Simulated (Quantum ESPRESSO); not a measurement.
Field gradients of SrCa(HCl)2 from a PBE PAW density (pw.x of a modified build of Quantum ESPRESSO, JTH datasets) with the all-electron reconstruction of Petrilli and co-workers. The input of pw.x:

```
&CONTROL
  calculation = 'scf'
  prefix = 'x'
  pseudo_dir = './pseudo'
  outdir = './out'
  tprnfor = .true.
/
&SYSTEM
  ibrav = 0
  nat = 6
  ntyp = 4
  ecutwfc = 60
  ecutrho = 240
  occupations = 'fixed'
  nbnd = 22
/
&ELECTRONS
  conv_thr = 1e-11
/
ATOMIC_SPECIES
Sr 87.620 Sr.GGA_PBE-JTH.UPF
Ca 40.078 Ca.GGA_PBE-JTH.UPF
H 1.008 H.GGA_PBE-JTH.UPF
Cl 35.450 Cl.GGA_PBE-JTH.UPF
CELL_PARAMETERS angstrom
    3.987591710000     0.000000000000     0.000000000000
    0.000000000000     3.987591710000     0.000000000000
    0.000000000000     0.000000000000     6.978919360000
ATOMIC_POSITIONS crystal
Sr     0.000000000000     0.500000000000     0.801594633000
Ca     0.500000000000     0.000000000000     0.193497100000
H      0.500000000000     0.500000000000     0.009106627400
H      0.000000000000     0.000000000000     0.009106627400
Cl     0.500000000000     0.000000000000     0.644468202800
Cl     0.000000000000     0.500000000000     0.342226809400
K_POINTS automatic
6 6 4 0 0 0
```
The cell was made here from a computed Materials Project entry: one of 2 Ca replaced by Sr, cell and atoms relaxed (PBE without dispersion, pw.x of Quantum ESPRESSO, symmetry kept). The parent is CaHCl in P4/nmm; whether this form has been observed was not checked. The swapped cell is a model, not a known phase. Stability against distortions was not tested.

Vzz is the sum of three terms, each taken along its main axis: the smooth valence density, the ions (nucleus and frozen core) with the augmentation charges of all other spheres, and the all-electron minus smooth density in the atom's own sphere. The split hangs on the datasets.  Cores are frozen. Against all-electron runs on small test molecules, this scheme's |Vzz| missed by −3 to −9 % on Cl. Sr, Ca had no test against all-electron runs.

```
site          smooth valence density  ions and other spheres  own sphere  Vzz (a.u.)
------------  ----------------------  ----------------------  ----------  ----------
Sr (atom 1)                    0.028                  -0.028  (withheld)  (withheld)
Ca (atom 2)                    0.023                  -0.021  (withheld)  (withheld)
Cl1 (atom 5)                   0.037                  -0.037  (withheld)  (withheld)
Cl2 (atom 6)                   0.001                  -0.014  (withheld)  (withheld)
```

### Question
What belongs in the gaps?

### Answer

- Sr (atom 1), own sphere: 0.089
- Sr (atom 1), Vzz (a.u.): 0.089
- Ca (atom 2), own sphere: 0.095
- Ca (atom 2), Vzz (a.u.): 0.096
- Cl1 (atom 5), own sphere: -0.043
- Cl1 (atom 5), Vzz (a.u.): -0.044
- Cl2 (atom 6), own sphere: -0.198
- Cl2 (atom 6), Vzz (a.u.): -0.210
